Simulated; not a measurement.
# AcAs in the zincblende structure

Computed with an electronic-structure code (plane waves, PAW, 600 eV cutoff): PBE, scalar-relativistic, no spin polarisation, 8×8×8 k-mesh, Gaussian smearing of 0.05 eV; PAW files: the program's generated set soft_2.

```
Ac As
1.0
     0.00000    3.52635    3.52635
     3.52635    0.00000    3.52635
     3.52635    3.52635    0.00000
Ac As
1 1
Direct
  0.00000 0.00000 0.00000
  0.25000 0.25000 0.25000
```

The structure was built from a prototype; whether the compound forms in it isn't claimed.

The cell above was scaled in volume, its shape and atoms being fixed by the lattice's symmetry. Energies are counted from the cell above.

Cell and atoms are those of this level's equilibrium.

```
V (Å³/atom)  ΔE (meV/atom)  P (GPa)  gap on the mesh (eV)
      41.44           17.1      2.4                  1.11
      42.10            8.8      1.7                  1.11
      42.97            2.1      0.8                  1.10
      43.85            0.0      0.0                  1.09
      44.73            2.1     -0.7                  1.07
      45.60            8.0     -1.4                  1.06
      46.92           23.1     -2.3                  1.04
      48.24           44.9     -3.0                  1.02
```

Task: What do the points give for the equilibrium volume, the bulk modulus and its pressure derivative (third-order Birch–Murnaghan)?

Result: V0 = 43.83 Å³/atom, B0 = 38 GPa, B0′ = 3.9.

B0·V0 = 38.1 GPa × 43.83 Å³ = 10.43 eV/atom sets the scale: near the minimum ΔE ≈ ½ B0 V0 x², with x = V/V0 − 1, and a pressure of 0.4 GPa squeezes the volume by about 1 %. At the ends of the curve: x = −5.5 % predicts 15.6 meV/atom and the run gives 17.1; x = +10.0 % predicts 52.6 meV/atom and the run gives 44.9. Compression costs more and expansion less than the parabola says, since the crystal stiffens as it shrinks; B0′ measures that.

Semilocal functionals underestimate band gaps, commonly by a third or more. These numbers lack spin–orbit coupling.

Timing: 8 of the runs behind this (PBE single point; inputs of 2 atoms) needed 2.6 to 24 s of wall time each (median 3.2 s), on 2 threads of Arm Neoverse V1. Launch command: `dft run input.yaml --threads 2 --pin off --max-ram 3072MiB --backend cpu --events-out ev --progress --plain --runs-dir out`. The hosts were shared, so the times are rough. The program was a development build.
